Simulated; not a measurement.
How far is this Si2Mo from the hull?

The calculation used DFT PBE, scalar-relativistic, plane waves, PAW. Settings: cutoff 420 eV, Γ-centred meshes spaced at most about 0.3 Å⁻¹, and about 0.25 Å⁻¹ or finer for metals (2π included), Gaussian smearing. No spin polarisation.

Energies over the elements count from the elements' standard structures at the same level, with no fitted energy shifts.

These are static total energies at zero pressure.

The competitors are the elements and 5 reference phases of this chemical system (from databases or known types: Si2Mo, Si2Mo3, Si3Mo5, SiMo, SiMo3), relaxed at the same level; other known phases may be missing.

The candidate was reached from: random cell.

```cif
data_structure
_symmetry_space_group_name_H-M 'Pmmm'
_symmetry_Int_Tables_number 47
_cell_length_a 4.7522
_cell_length_b 5.4558
_cell_length_c 5.5544
_cell_angle_alpha 90.000
_cell_angle_beta 90.000
_cell_angle_gamma 90.000
_cell_volume 144.01
loop_
_atom_site_label
_atom_site_type_symbol
_atom_site_symmetry_multiplicity
_atom_site_Wyckoff_symbol
_atom_site_fract_x
_atom_site_fract_y
_atom_site_fract_z
_atom_site_occupancy
Si1 Si 4 v 0.50000 0.71608 0.21175 1
Mo1 Mo 2 j 0.23036 0.00000 0.50000 1
```

Task: Where does it stand against these competitors?

Result: Not the lowest form: another structure of the same formula lies lower. Its formation energy is 0.894 eV/atom. The lowest competing phase at this composition is this:

```json
{"phase": "Si2Mo", "space group": "I4/mmm (No. 139)", "source": "COD", "share of atoms": "1.0000", "ΔE_f (eV/atom)": "-0.494"}
```

The candidate lies 1.39 eV/atom above this phase. The candidate matches no cell in the subsets of the Crystallography Open Database and the Materials Project at hand. A phase this far over the hull is unlikely to be made. It holds Si–Si units of three or more atoms (shortest 2.35 Å).
